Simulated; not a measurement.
## Si16SbW6: course of a relaxation

All numbers below come from DFT PBE, scalar-relativistic, plane waves, PAW. (420 eV cutoff, 4×4×3 k-mesh, shifted by half a step, Gaussian smearing of 0.10 eV, no spin polarisation)

What was changed: Sb on a W site beside a W vacancy, charge +0, atoms relaxed.

A cell with an odd number of electrons and no spin polarisation is a metal by construction and may be lower with spin. Spin-orbit coupling is left out, which matters for the bands and energies of heavy elements.


Spin polarisation was left out.

Command:

```bash
dft run input.yaml --threads 4 --pin off --max-ram 10240MiB --backend cpu --events-out ev --progress --plain --runs-dir out
```

Input:

```yaml
crystal:
  lattice:
    - [0.0, -6.4579906303, 0.0]
    - [-6.4579906303, 0.0, 0.0]
    - [0.0, 0.0, -7.866827823]
  atoms:
    - { symbol: Si, position: [0.5, 0.5, 0.6654255944] }
    - { symbol: Si, position: [0.5, 0.0, 0.6654255944] }
    - { symbol: Si, position: [0.0, 0.5, 0.6654255944] }
    - { symbol: Si, position: [0.25, 0.25, 0.1654255944] }
    - { symbol: Si, position: [0.0, 0.0, 0.6654255944] }
    - { symbol: Si, position: [0.25, 0.75, 0.1654255944] }
    - { symbol: Si, position: [0.75, 0.25, 0.1654255944] }
    - { symbol: Si, position: [0.75, 0.75, 0.1654255944] }
    - { symbol: Si, position: [0.75, 0.75, 0.8345744056] }
    - { symbol: Si, position: [0.75, 0.25, 0.8345744056] }
    - { symbol: Si, position: [0.25, 0.75, 0.8345744056] }
    - { symbol: Si, position: [0.5, 0.5, 0.3345744056] }
    - { symbol: Si, position: [0.25, 0.25, 0.8345744056] }
    - { symbol: Si, position: [0.5, 0.0, 0.3345744056] }
    - { symbol: Si, position: [0.0, 0.5, 0.3345744056] }
    - { symbol: Si, position: [1.0, 1.0, 0.3345744056] }
    - { symbol: Sb, position: [0.75, 0.75, 0.5] }
    - { symbol: W, position: [0.25, 0.75, 0.5] }
    - { symbol: W, position: [0.5, 0.5, 0.0] }
    - { symbol: W, position: [0.25, 0.25, 0.5] }
    - { symbol: W, position: [0.5, 0.0, 0.0] }
    - { symbol: W, position: [0.0, 0.5, 0.0] }
    - { symbol: W, position: [0.0, 1.0, 1.0] }
basis:
  ecutwfc: 420
  xc_grid: 2
kpoints:
  mp_grid: { grid: [4, 4, 3], shift: [0.5, 0.5, 0.0] }
hamiltonian:
  xc: pbe
scf:
  occupations: { method: gaussian, width: 0.1 }
output:
  forces: true
  stress: false
  eigenvalues: true
relax:
  adjacent_minimum: "off"
  f_tol: 0.02
  max_steps: 60
```

F is the free energy.

Steps:

```tsv
step	F − F(1) (eV)	largest force component (eV/Å)
1	0.0000	1.833
2	-1.1378	0.482
3	-1.1924	0.219
4	-1.1994	0.039
5	-1.1997	0.005
```

Relaxed structure:

```
CELL_PARAMETERS angstrom
0.00000 -6.45799 0.00000
-6.45799 0.00000 0.00000
0.00000 0.00000 -7.86683
ATOMIC_POSITIONS crystal
Si 0.48811 0.48399 0.67179
Si 0.48811 0.01601 0.67179
Si 0.01189 0.48399 0.67179
Si 0.25000 0.25000 0.16128
Si 0.01189 0.01601 0.67179
Si 0.25000 0.75000 0.16804
Si 0.75000 0.25000 0.17522
Si 0.75000 0.75000 0.15333
Si 0.75000 0.75000 0.84667
Si 0.75000 0.25000 0.82478
Si 0.25000 0.75000 0.83196
Si 0.48811 0.48399 0.32821
Si 0.25000 0.25000 0.83872
Si 0.48811 0.01601 0.32821
Si 0.01189 0.48399 0.32821
Si 0.01189 0.01601 0.32821
Sb 0.75000 0.75000 0.50000
W 0.25000 0.75000 0.50000
W 0.49890 0.49823 0.00000
W 0.25000 0.25000 0.50000
W 0.49890 0.00177 0.00000
W 0.00110 0.49823 0.00000
W 0.00110 0.00177 0.00000
```

The run converged. It took 50 s on 4 threads of Intel(R) Xeon(R) Processor @ 2.50GHz (Skylake/Cascade Lake) (shared host), peak memory 1.2 GiB.